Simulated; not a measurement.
## ThSi2Pd2, relaxation

Input:

```yaml
crystal:
  lattice:
    - [0.0, 4.284466, 0.0]
    - [4.284466, 0.0, 0.0]
    - [2.142233, 2.142233, -4.925963]
  atoms:
    - { symbol: Si, position: [0.375, 0.375, 0.25] }
    - { symbol: Si, position: [0.625, 0.625, 0.75] }
    - { symbol: Pd, position: [0.75, 0.25, 0.5] }
    - { symbol: Pd, position: [0.25, 0.75, 0.5] }
    - { symbol: Th, position: [0.0, 0.0, 0.0] }
  symmetry: { tolerance: 0.0003 }
kpoints:
  mp_grid: { grid: [7, 7, 7], shift: [0, 0, 0] }
magnetization:
  spin_polarized: false
scf:
  occupations: { method: fermi_dirac, width: 0.047 }
  lower_state_search: "off"
hamiltonian:
  pseudopotentials: { kind: paw }
  xc: r2scan
basis:
  ecutwfc: 500
  fft_grid_basis: typed
relax:
  max_steps: 60
  cell: { p_target: 0.0 }
output:
  forces: true
  stress: true
  eigenvalues: true
  bader: true
  populations: true
  elf: true
  write_potential: true
  volumetric_format: npy
  dos:
    e_range: [-12, 8]
    de: 0.05
    projected: { site_lists: { Pd: [Pd], Si: [Si], Th: [Th] } }
  write_density: true
checkpoint:
  read: saved_state
```

The command:

```bash
dft run input.yaml --threads 2 --pin off --max-ram 3584MiB --backend cpu --events-out ev --progress --plain --runs-dir out
```

Origin of the cell: a known structure type with other elements, at an estimated volume, so it need not be a known compound.

The saved state is a converged single point of the same cell.

Steps («new basis» is an SCF on plane waves selected anew at the same cell):

```json
{"step": "1", "ΔF (meV/atom)": "0.0", "max force component (eV/Å)": "0.685", "P (GPa)": "-1.08", "volume (Å³)": "90.42", "SCF iterations": "6", "step was": "accepted"}
{"step": "2", "ΔF (meV/atom)": "-8.7", "max force component (eV/Å)": "0.266", "P (GPa)": "1.13", "volume (Å³)": "88.75", "SCF iterations": "7", "step was": "accepted"}
{"step": "3", "ΔF (meV/atom)": "-9.4", "max force component (eV/Å)": "0.100", "P (GPa)": "-0.91", "volume (Å³)": "89.75", "SCF iterations": "6", "step was": "accepted"}
{"step": "4", "ΔF (meV/atom)": "-9.9", "max force component (eV/Å)": "0.009", "P (GPa)": "0.03", "volume (Å³)": "89.25", "SCF iterations": "5", "step was": "accepted"}
{"step": "5", "ΔF (meV/atom)": "-9.9", "max force component (eV/Å)": "0.003", "P (GPa)": "0.00", "volume (Å³)": "89.27", "SCF iterations": "4", "step was": "accepted"}
{"step": "6", "ΔF (meV/atom)": "-9.7", "max force component (eV/Å)": "0.003", "P (GPa)": "-0.01", "volume (Å³)": "89.27", "SCF iterations": "7", "step was": "new basis"}
```

Step 1, with forces in eV/Å:

```xyz
5
Lattice="0.000 4.284 0.000 4.284 0.000 0.000 2.142 2.142 -4.926" Properties=species:S:1:pos:R:3:forces:R:3 pbc="T T T" step=1
Si    2.142    2.142   -1.231    0.000    0.000    0.685
Si    4.284    4.284   -3.694    0.000    0.000   -0.685
Pd    2.142    4.284   -2.463    0.000    0.000    0.000
Pd    4.284    2.142   -2.463    0.000    0.000    0.000
Th    0.000    0.000    0.000    0.000    0.000    0.000
```

Step 2, with forces in eV/Å:

```xyz
5
Lattice="0.000 4.222 0.000 4.222 0.000 0.000 2.111 2.111 -4.980" Properties=species:S:1:pos:R:3:forces:R:3 pbc="T T T" step=2
Si    2.111    2.111   -1.199    0.000    0.000    0.266
Si    4.222    4.222   -3.781    0.000    0.000   -0.266
Pd    2.111    4.222   -2.490    0.000    0.000    0.000
Pd    4.222    2.111   -2.490    0.000    0.000    0.000
Th    0.000    0.000    0.000    0.000    0.000    0.000
```

Step 3, with forces in eV/Å:

```xyz
5
Lattice="0.000 4.234 0.000 4.234 0.000 0.000 2.117 2.117 -5.007" Properties=species:S:1:pos:R:3:forces:R:3 pbc="T T T" step=3
Si    2.117    2.117   -1.183    0.000    0.000   -0.100
Si    4.234    4.234   -3.824    0.000    0.000    0.100
Pd    2.117    4.234   -2.504    0.000    0.000    0.000
Pd    4.234    2.117   -2.504    0.000    0.000    0.000
Th    0.000    0.000    0.000    0.000    0.000    0.000
```

Step 6, with forces in eV/Å:

```xyz
5
Lattice="0.000 4.229 0.000 4.229 0.000 0.000 2.115 2.115 -4.991" Properties=species:S:1:pos:R:3:forces:R:3 pbc="T T T" step=6
Si    2.115    2.115   -1.186    0.000    0.000    0.003
Si    4.229    4.229   -3.804    0.000    0.000   -0.003
Pd    2.115    4.229   -2.495    0.000    0.000    0.000
Pd    4.229    2.115   -2.495    0.000    0.000    0.000
Th    0.000    0.000    0.000    0.000    0.000    0.000
```

```yaml
Free_energy_lowered_by: 9.7 meV/atom
Volume_change: -1.27 %
Final_pressure: -0.01 GPa
Relaxation_steps_listed: 6
Formation_energy_elements_under_the_same_functional_gases_as_molecules_uncorrected: -0.965 eV/atom
```

Caveats: no spin-orbit coupling, though heavy elements are present; the relaxation held the start's symmetry, so the end may be a saddle point.

Time: 78 s on 2 threads of Arm Neoverse V1, with other jobs on the host, peak memory 0.69 GiB, from a saved density.
